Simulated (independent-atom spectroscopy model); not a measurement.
**Photoelectron survey of Rb₂TlVF₆**

Material: Rb₂TlVF₆, density 4.53 g/cm³ (from a DFT-relaxed cell). Simulated without chemical shifts from Dirac-Slater cross sections, dipole angular factors and TPP-2M paths; analyser transmission is flat. The TPP-2M gap parameter is set to 0, which shortens the paths if the solid is an insulator. Listed are full shells bound by more than 14 eV, with kinetic energy above 150 eV and area above 1 % of the strongest (a doublet is listed only if both partners pass the cuts on binding and kinetic energy, and then whole if its stronger partner passes 1 %); Auger lines and the 2s levels of N, O and F are left out, and shallow levels are bands in real solids.

Conditions: photon energy 1253.6 eV, 45° between source and analyser.

| binding energy (eV) | assignment | relative intensity |
| --- | --- | --- |
| 15.3 | Rb 4p3/2 | 5.3 |
| 16.3 | Rb 4p1/2 | 2.8 |
| 30.5 | Rb 4s | 2.9 |
| 37.2 | V 3p | 7.2 |
| 66.3 | V 3s | 3.1 |
| 73.5 | Tl 5p3/2 | 7.3 |
| 94.6 | Tl 5p1/2 | 2.8 |
| 112.0 | Rb 3d5/2 | 39.3 |
| 113.0 | Rb 3d3/2 | 26.9 |
| 117.8 | Tl 4f7/2 | 89.2 |
| 122.2 | Tl 4f5/2 | 69.7 |
| 136.0 | Tl 5s | 2.7 |
| 239.1 | Rb 3p3/2 | 44.9 |
| 248.7 | Rb 3p1/2 | 22.9 |
| 326.7 | Rb 3s | 16.7 |
| 385.0 | Tl 4d5/2 | 62.5 |
| 405.7 | Tl 4d3/2 | 42.2 |
| 512.1 | V 2p3/2 | 31.8 |
| 519.8 | V 2p1/2 | 16.3 |
| 609.5 | Tl 4p3/2 | 23.7 |
| 626.7 | V 2s | 12.7 |
| 685.4 | F 1s | 100.0 |
| 720.5 | Tl 4p1/2 | 6.5 |
| 846.2 | Tl 4s | 4.8 |

**Question.** How do the shares of the listed intensity compare with the atomic fractions?

**Answer.** Tl: 48.4 % of the intensity, 10.0 % of the atoms; Rb: 25.1 % of the intensity, 20.0 % of the atoms; F: 15.5 % of the intensity, 60.0 % of the atoms; V: 11.0 % of the intensity, 10.0 % of the atoms. Subshell cross sections and mean free paths differ from peak to peak.
